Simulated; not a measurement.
Ti3C2F2:
```
CELL_PARAMETERS angstrom
      3.05643     0.00000     0.00000
     -1.52822     2.64695     0.00000
      0.00000     0.00000    41.00000
ATOMIC_POSITIONS crystal
  F  0.00000 0.00000 0.41251
  Ti 0.33333 0.66667 0.44268
  C  0.66667 0.33333 0.46859
  Ti 0.00000 0.00000 0.50000
  C  0.33333 0.66667 0.53141
  Ti 0.66667 0.33333 0.55732
  F  0.00000 0.00000 0.58749
```
Free-standing layer in the xy plane with vacuum along z and no interaction between images.

Relaxed with r²SCAN+D4.

Problem. All from DFT-r²SCAN+D4 with PAW potentials, unless another level is named. Give the electronic character.

Solution. metallic.

Problem. What about the work function?

Solution. 4.52 eV.

Space group P-3m1 (M3X2T2 MXene-type). The layer was typed in or built on a layer type; whether it exists free-standing was not checked. The r²SCAN+D4 relaxation kept the symmetry of its start; whether a distortion lowers the energy is not shown. The run is not spin-polarised. Without spin polarisation and U, an open-shell compound can come out a false metal.

Potentials: the later of the program's two PAW sets.
